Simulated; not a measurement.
A starting guess for Bi₂EuSe₃:

```
CELL_PARAMETERS angstrom
      4.16000     0.00000     0.00000
     -2.08000     3.60267     0.00000
      0.00000     0.00000    10.53560
ATOMIC_POSITIONS crystal
  Se 0.33333 0.66667 0.67997
  Bi 0.66667 0.33333 0.82072
  Se 0.00000 0.00000 0.00000
  Bi 0.33333 0.66667 0.17928
  Se 0.66667 0.33333 0.32003
  Eu 0.00000 0.00000 0.50000
```
Starting moments (μB, in the order of the atoms Se Bi Se Bi Se Eu): 0.0 0.0 0.0 0.0 0.0 7.0.

Problem. What pressure and largest force component does the unnamed program at the PBE+D3(BJ) level (PAW) find here?

Solution. 5.8 GPa and 1.17 eV/Å.

Problem. Cell and atoms are relaxed under the start's symmetry. What changes?

Solution. The volume grows by 5.1 % and the energy changes by -184 meV/atom; space group P-3m1. Structure at the end of this first relaxation, on a coarse k-mesh:
```
CELL_PARAMETERS angstrom
      4.60420     0.00000     0.00000
     -2.30210     3.98735     0.00000
      0.00000     0.00000     9.03629
ATOMIC_POSITIONS crystal
  Se 0.33333 0.66667 0.66956
  Bi 0.66667 0.33333 0.84435
  Se 0.00000 0.00000 0.00000
  Bi 0.33333 0.66667 0.15565
  Se 0.66667 0.33333 0.33044
  Eu 0.00000 0.00000 0.50000
```

A made-up cell: Eu was put between the layers of Bi₂Se₃, stacked with one layer a period; neither database checked (COD, Materials Project) lists it. Its standing as an ambient phase is unchecked. Symmetry was held in the PBE+D3(BJ) relaxation; its stability against distortions is not shown here. The runs shown start from the moments given; the relaxed state is ferromagnetic. Four collinear orders compared at the relaxed cell on coarse meshes are almost equal in energy, an antiferromagnetic one marginally lowest, so the magnetic ground state is left open. The 4f shell is in the valence, and the state reached may lie above the lowest one. No Hubbard U is applied. Scalar-relativistic: spin–orbit coupling is off unless named, which matters more the heavier the elements.

Potentials: the later of the program's two PAW sets.
